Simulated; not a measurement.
SnMo$_{3}$C (anti-perovskite, Pm-3m) at seven volumes, DFT-PBE with PAW potentials, scaled uniformly. One row is withheld.

| V (Å³/atom) | P (GPa) |
|---|---|
| 13.601 | 26.50 |
| 14.050 | 16.18 |
| 14.498 | 7.43 |
| 14.947 | 0.00 |
| 15.395 | -6.30 |
| 15.843 | ? |
| 16.292 | -16.17 |

Question: Fit the shown pressures and predict the withheld one.

Answer: Third-order Birch–Murnaghan: P = (3/2)B₀(x^(7/2) − x^(5/2))[1 + (3/4)(B′ − 4)(x − 1)] with x = (V₀/V)^(2/3). Least squares on the six rows gives V₀ = 14.947 Å³/atom, B₀ = 227.4 GPa, B′ = 4.46. At V = 15.843, x = 0.9619 and P = -11.63 GPa. The run itself gave -11.65 GPa.

The start of the workflow was typed in or built on a structure type; neither database checked (COD, Materials Project) lists it. Whether it is the stable phase at ambient conditions was not checked. The cell was relaxed with PBE under the symmetry of its start; whether a distortion lowers the energy is not shown. The run is not spin-polarised. Spin–orbit coupling is left out wherever it is not named.

Potentials: the earlier of the program's two PAW sets.
